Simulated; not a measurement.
Question: Monolayer Mo$_{2}$Cl$_{2}$N (M2XT2 MXene (hcp sites)-type, P-3m1 in the vacuum cell, 5 atoms) is relaxed with DFT-PBE with PAW potentials. What in-plane lattice and thickness result?

Answer: a = 3.148 Å; 5.97 Å between the outermost nuclei.

Electronic character: metallic. Work function: 4.77 eV. Gap with spin–orbit coupling: none. Highest zone-centre frequency: 455 cm⁻¹. Dynamical stability at Γ: no clearly imaginary mode.

The layer was typed in or built on a layer type; whether it exists free-standing was not checked. The PBE relaxation kept the symmetry of its start. The workflow began spin-polarised and lost its moments. As this level gives no gap, phonon frequencies hold no LO–TO term and depend on the k-mesh and smearing (Fermi–Dirac, 0.1 eV here). Spin–orbit coupling is left out wherever it is not named.

Potentials: the later of the program's two PAW sets.
